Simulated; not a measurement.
## ThS in the rocksalt structure

Method: PBEsol, scalar-relativistic; no spin polarisation; PAW, 420 eV, 10×10×10 k-mesh, Gaussian smearing of 0.05 eV. The datasets are the program's generated set soft_2.

```yaml
crystal:
  lattice:
    - [0.00000, 2.82570, 2.82570]
    - [2.82570, 0.00000, 2.82570]
    - [2.82570, 2.82570, 0.00000]
  atoms:
    - { symbol: Th, position: [0.50000, 0.50000, 0.50000] }
    - { symbol: S, position: [0.00000, 0.00000, 0.00000] }
```

The start was a prototype's sites filled with these elements; the Crystallography Open Database holds the compound in this structure.

Problem. Which orbitals carry the states at the Fermi level, and how many states are there?

Solution. Within 0.1 eV of it: Th 6d 56 %, Th 5f 39 % (shares among the projected shells; no valence p shell of Th is among them). The density of states at the Fermi level is about 1.2 states/eV per cell, averaged over 0.3 eV.

Density of states (tetrahedra, averaged over 0.3 eV; states/eV per cell of 2 atoms; energy in eV from the Fermi level; projections on Löwdin-orthogonalised atomic orbitals, summed over sites):

```tsv
E	total	Th 5f	Th 6d	S 3p	Th 7s	Th 6p
-6.70	0.5	0.0	0.1	0.3	0.1	0.0
-6.40	1.2	0.0	0.3	0.7	0.2	0.0
-6.10	1.6	0.0	0.3	0.9	0.2	0.0
-5.80	1.5	0.1	0.3	0.9	0.1	0.0
-5.50	2.5	0.1	0.7	1.6	0.1	0.0
-5.20	2.3	0.1	0.6	1.5	0.0	0.1
-4.90	2.2	0.1	0.5	1.5	0.0	0.1
-4.60	2.5	0.1	0.5	1.7	0.0	0.1
-4.30	3.7	0.2	0.6	2.6	0.0	0.3
-4.00	1.7	0.1	0.2	1.2	0.0	0.2
-3.70	0.1	0.0	0.0	0.1	0.0	0.0
-3.40	0.0	0.0	0.0	0.0	0.0	0.0
-3.10	0.0	0.0	0.0	0.0	0.0	0.0
-2.80	0.1	0.0	0.1	0.0	0.0	0.0
-2.50	0.3	0.0	0.2	0.0	0.0	0.0
-2.20	0.4	0.0	0.3	0.0	0.0	0.0
-1.90	0.5	0.1	0.4	0.0	0.0	0.0
-1.60	0.6	0.1	0.4	0.0	0.0	0.0
-1.30	0.8	0.1	0.5	0.0	0.0	0.0
-1.00	1.1	0.3	0.7	0.1	0.0	0.0
-0.70	1.1	0.3	0.6	0.1	0.0	0.0
-0.40	1.0	0.3	0.6	0.0	0.0	0.0
-0.10	1.1	0.4	0.6	0.0	0.0	0.0
0.20	1.3	0.5	0.6	0.0	0.0	0.0
0.50	1.6	0.8	0.6	0.0	0.0	0.0
0.80	2.5	1.4	0.8	0.0	0.0	0.0
1.10	4.4	3.0	0.9	0.0	0.1	0.0
1.40	4.9	3.7	0.8	0.0	0.1	0.0
1.70	6.1	5.1	0.6	0.1	0.1	0.0
2.00	6.7	6.1	0.4	0.1	0.0	0.0
2.30	4.3	3.9	0.3	0.0	0.1	0.0
2.60	8.4	7.7	0.5	0.1	0.0	0.0
2.90	1.7	1.2	0.3	0.0	0.1	0.0
3.20	6.0	3.6	1.7	0.5	0.1	0.0
3.50	4.4	1.9	1.8	0.3	0.1	0.0
```

A formal count (Th⁴⁺, S²⁻) leaves 2 electrons a formula unit beyond the anions' closed shells. They go into the bands above the anion p states, which fits the metal found.

Scalar-relativistic only: spin–orbit splittings of the heavy atoms' levels are missing.

Time and hardware: a run of the PBEsol single point behind this (2 atoms in its input) took 4.1 s of wall time on 4 threads (processor not recorded). Command: `dft run input.yaml --threads 4 --pin off --max-ram 4096MiB --backend cpu --events-out ev --progress --plain --runs-dir out`. The program was a development build.
